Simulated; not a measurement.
TiN (rock salt, space group No. 225) at seven volumes, plane-wave PAW LDA, scaled uniformly. One row is withheld.

```json
[
 {"V (Å³/atom)": "8.255", "P (GPa)": "36.84"},
 {"V (Å³/atom)": "8.527", "P (GPa)": "22.58"},
 {"V (Å³/atom)": "8.800", "P (GPa)": "10.41"},
 {"V (Å³/atom)": "9.072", "P (GPa)": "0.02"},
 {"V (Å³/atom)": "9.344", "P (GPa)": "-8.86"},
 {"V (Å³/atom)": "9.616", "P (GPa)": "?"},
 {"V (Å³/atom)": "9.888", "P (GPa)": "-22.93"}
]
```

Fit the shown pressures and predict the withheld one.

P = (3/2)B₀(x^(7/2) − x^(5/2))[1 + (3/4)(B′ − 4)(x − 1)] with x = (V₀/V)^(2/3). Least squares on the six rows gives V₀ = 9.073 Å³/atom, B₀ = 319 GPa, B′ = 4.22. At V = 9.616, x = 0.9620 and P = -16.40 GPa. The run itself gave -16.45 GPa.

Space group Fm-3m (rock salt). The cell was relaxed with LDA under the symmetry of its start; of distortions, only those at the zone centre were tested. No spin polarisation was allowed.

Potentials: the later of the program's two PAW sets.
